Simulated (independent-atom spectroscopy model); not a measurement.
Model calculation of the angle-resolved photoelectron peak ratio of a uniform film on a substrate, with effective attenuation lengths from TPP-2M inelastic mean free paths (nominal band gaps) corrected for elastic scattering by the single-scattering albedo, Dirac-Hartree-Slater cross sections, magic-angle geometry in the dipole approximation. Angles are from the surface normal. Film InP (4.62 g/cm³) on SiO₂ (2.2 g/cm³), photon energy 1486.7 eV, peaks In 3d5/2 (film) and O 1s (substrate).

Attenuation lengths: 2.02 nm for the film peak in the film, 1.87 nm for the substrate peak in the film and 2.59 nm in the substrate.

Q: The model is R = R∞·[1 − exp(−d/(L_f cos θ))]/exp(−d/(L_s cos θ)), with L_f and L_s the lengths of the film and substrate peaks in the film, and R∞ = 1.512 the ratio of the two bulk signals. How thick is the film?

```csv
emission angle (°),film/substrate ratio
0,1.77
10,1.81
20,1.94
30,2.20
40,2.67
45,3.06
50,3.61
55,4.44
```

A: d = 1.5 nm. At normal emission 1 − exp(−d/L_f) = 0.525 and exp(−d/L_s) = 0.449, which gives R ≈ 1.77.
